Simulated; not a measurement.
Input file for the program:

Input:
```yaml
crystal:
  lattice:
    - [3.5901946286, 0.0, 0.0]
    - [-1.7950973143, 3.1091997529, 0.0]
    - [0.0, 0.0, 45.0]
  periodic: [true, true, false]
  atoms:
    - { symbol: P, position: [0.3333333333, 0.6666666667, 0.3968241301] }
    - { symbol: Si, position: [0.6666666667, 0.3333333333, 0.4191580466] }
    - { symbol: P, position: [0.6666666667, 0.3333333333, 0.468558158] }
    - { symbol: Mo, position: [0.0, 0.0, 0.5] }
    - { symbol: P, position: [0.6666666667, 0.3333333333, 0.531441842] }
    - { symbol: Si, position: [0.6666666667, 0.3333333333, 0.5808419534] }
    - { symbol: P, position: [0.3333333333, 0.6666666667, 0.6031758699] }
kpoints:
  mp_grid: { grid: [12, 12, 1] }
hamiltonian:
  xc: r2scan
  dispersion: d4
  pseudopotentials: { kind: paw }
scf:
  occupations: { method: gaussian, width: 0.005 }
relax:
  f_tol: 0.005
  max_steps: 150
output:
  eigenvalues: true
  stress: true
  write_potential: true
  volumetric_format: []
```

Output (shortened):

```
WARN output.stress: scf.convergence.dr2_threshold = 2.5e-8 eV (the default of a walk held to its f_tol) is looser than the 7e-10 eV advised for a printed …
Pseudopotential: P, paw, valence charge 5
Pseudopotential: Si, paw, valence charge 4
Pseudopotential: Mo, paw, valence charge 14
Functional definition: r2SCAN
Crystal: 7 atoms, lattice volume = 502.318 Å³
Basis set: ecut = 500 eV, 12921 PW (Γ), exchange–correlation on 108×108×1440 points (64 copies of the dense FFT grid, shifted against one another)
Bands: 28, of which v1, the nominal top of the filled ones, is band 21 counted from 1 (20 counted from 0)
Symmetry: 12 space group operations
Space group: P-6m2 (ITA 187), of the structure as read, at distance tolerance 7.9e-5 Å
k-points: 19 of 144 (time reversal used)
SCF 1 converged in 9 iterations: F = -9285.343227 eV  dr2 = 4.74e-8
relax step   1: F+E_penalty+E_count = -9285.34322658 eV  Δ(F+E_penalty+E_count) = +0.000e0 eV  max|allowed force component| = 6.856e-1 eV/Å  Δτ_max = 0.0000 Å  (9 SCF iters, dr2 threshold 6.25e-7 eV, accepted)
Crystal: 7 atoms, lattice volume = 502.318 Å³
SCF 2 converged in 6 iterations: F = -9285.392368 eV  dr2 = 2.11e-5
relax step   2: F+E_penalty+E_count = -9285.39236849 eV  Δ(F+E_penalty+E_count) = -4.914e-2 eV  max|allowed force component| = 4.424e-1 eV/Å  Δτ_max = 0.1303 Å  (6 SCF iters, dr2 threshold 2.94e-5 eV, accepted)
Crystal: 7 atoms, lattice volume = 502.318 Å³
SCF 3 converged in 5 iterations: F = -9285.409190 eV  dr2 = 1.00e-5
relax step   3: F+E_penalty+E_count = -9285.40919026 eV  Δ(F+E_penalty+E_count) = -1.682e-2 eV  max|allowed force component| = 2.734e-2 eV/Å  Δτ_max = 0.0322 Å  (5 SCF iters, dr2 threshold 1.22e-5 eV, accepted)
Crystal: 7 atoms, lattice volume = 502.318 Å³
SCF 4 converged in 5 iterations: F = -9285.409332 eV  dr2 = 4.29e-8
relax step   4: F+E_penalty+E_count = -9285.40933220 eV  Δ(F+E_penalty+E_count) = -1.419e-4 eV  max|allowed force component| = 3.986e-3 eV/Å  Δτ_max = 0.0034 Å  (5 SCF iters, dr2 threshold 4.67e-8 eV, accepted)
Crystal: 7 atoms, lattice volume = 502.318 Å³
SCF 5 converged in 4 iterations: F = -9285.409332 eV  dr2 = 2.27e-10
relax step   5: F+E_penalty+E_count = -9285.40933222 eV  Δ(F+E_penalty+E_count) = -1.943e-8 eV  max|allowed force component| = 4.055e-3 eV/Å  Δτ_max = 0.0000 Å  (4 SCF iters, accepted)
Crystal: 7 atoms, lattice volume = 502.318 Å³
SCF 6 converged in 2 iterations: F = -9285.409332 eV  dr2 = 1.02e-10
WARN: The output density's exchange-correlation potential varies sharply where the density is thin …
SCF converged after 2 iterations
Stability not checked: this state was not tested for a lower state beside it, because too few of the mixer's solves of this state at the end of the SCF gave a …
Free energy (F): -9285.409332 eV
Harris-Foulkes:  -9285.409332 eV  (|F-HF|=3.20e-10)
Internal energy: -9285.409332 eV  (E = F + TS)
E sigma→0 (E₀):  -9285.409332 eV
Fermi energy:    -5.379538 eV
--- Per-component energies (eV) ---
  E_band       = -761.900259
  E_kinetic    = 800.214050
  E_local      = -116036.951962  (includes V_loc(G=0)·N_el)
  E_nonlocal   = 323.551591
  E_hartree    = 57457.201894
  E_xc         = -514.557059
  E_vxc        = -615.827440  (∫ρ·V_xc dr)
  E_paw        = -6558.922959  (= ΣΔE_a)
  E_vpaw       = -180.346922  (= ΣTr[D̂ρ^β])
  E_aug_tail   = 0.000010  (compensation charges beyond the density's cutoff)
  E_vtau       = 33.056497  (kinetic-family band-sum trace: ∫τ·v_τ [+ j·A + Jᵃ·Aᵃ] dr)
  E_ewald      = 55245.642833
  E_disp       = -0.850290  (pairwise vdW)
  E_core_change = -0.737438  (= ΣΔE_core)
  E_smearing   =  0.000000  (= −TS)
  E_closure    = 0.000000  (closes the sum)
  Σ components = -9285.409332   (vs F -9285.409332, Δ=0.00e0)
--- Forces (eV/Å), atoms counted from 1 ---
  atom   1  P      0.00000000     0.00000000    -0.00042909
  atom   2  Si     0.00000000     0.00000000    -0.00405342
  atom   3  P      0.00000000     0.00000000     0.00303958
  atom   4  Mo     0.00000000     0.00000000     0.00000000
  atom   5  P      0.00000000     0.00000000    -0.00303958
  atom   6  Si     0.00000000     0.00000000     0.00405342
  atom   7  P      0.00000000     0.00000000     0.00042909
  max |Σ_I F_I| component: 2.04e-16 eV/Å
--- 2D stress c σ (N/m, compression-positive) ---
      -10.505523       0.000000       0.000000
        0.000000     -10.505523       0.000000
        0.000000       0.000000       0.000000
  P = ½ c Tr σ = -10.5055 N/m
--- Band table (eV; the first three rows and the last of 19) ---
  k-point 0: bands = ["-68.3712", "-41.7617", "-41.7617", "-41.5920", "-19.5598", "-19.4477", "-18.0101", "-16.2956", "-12.7801", "-10.3772", "-8.7572", "-8.7572", "-8.5347", "-7.3890", "-7.3890", "-7.1106", "-7.1106", "-6.9786", "-6.9786", "-6.3391", …
  k-point 1: bands = ["-68.3707", "-41.7701", "-41.7636", "-41.5905", "-19.4682", "-19.3559", "-17.9297", "-16.2592", "-12.7220", "-10.3792", "-8.9397", "-8.6750", "-8.4594", "-7.9057", "-7.7635", "-7.5531", "-7.2807", "-7.2509", "-7.0924", "-6.2871", …
  k-point 2: bands = ["-68.3692", "-41.7932", "-41.7691", "-41.5867", "-19.1979", "-19.0840", "-17.7018", "-16.1585", "-12.5820", "-10.4834", "-9.5209", "-9.0573", "-8.8855", "-8.4574", "-8.2264", "-7.9340", "-7.6453", "-7.5250", "-7.3702", "-6.3993", …
  k-point 18: bands = ["-68.3619", "-41.8608", "-41.8366", "-41.5682", "-16.9717", "-16.3052", "-16.3048", "-16.2671", "-14.1332", "-13.4885", "-11.2715", "-11.2027", "-10.5043", "-10.0304", "-9.3401", "-9.2852", "-8.7404", "-7.4983", "-7.2980", "-7.1794", …
--- Relaxed structure (5 steps of the walk, 5 accepted, 0 SCFs on fresh bases) ---
  F+E_penalty+E_count = -9285.40933222 eV   max|allowed force component| = 4.055e-3 eV/Å
  cell:  # Å, volume = 502.3185 Å³
    - [3.590194628601133, 0.0, 0.0]
    - [-1.7950973143005664, 3.109199752899019, 0.0]
    - [0.0, 0.0, 45.0]
  atoms:
    - { symbol: P, position: [0.3333333333333333, 0.6666666666666667, 0.3990311483094869] }
    - { symbol: Si, position: [0.6666666666666666, 0.33333333333333326, 0.42004408749080396] }
    - { symbol: P, position: [0.6666666666666666, 0.33333333333333326, 0.4695688562205058] }
    - { symbol: Mo, position: [-5.286776307823467e-17, -4.758098676895717e-17, 0.5] }
    - { symbol: P, position: [0.6666666666666666, 0.33333333333333326, 0.5304311437794942] }
    - { symbol: Si, position: [0.6666666666666666, 0.33333333333333326, 0.5799559125091961] }
    - { symbol: P, position: [0.3333333333333333, 0.6666666666666667, 0.6009688516905132] }
```

Cost: very roughly 9 core-minutes on shared cores.

This run is a variant of the relaxed cell: strain +4 % along x, +4 % along y, atoms relaxed.

The layer was typed in or built on a layer type; whether it exists free-standing was not checked. The strained cell keeps its size and symmetry.

Potentials: the later of the program's two PAW sets.

The program is a plane-wave DFT code.
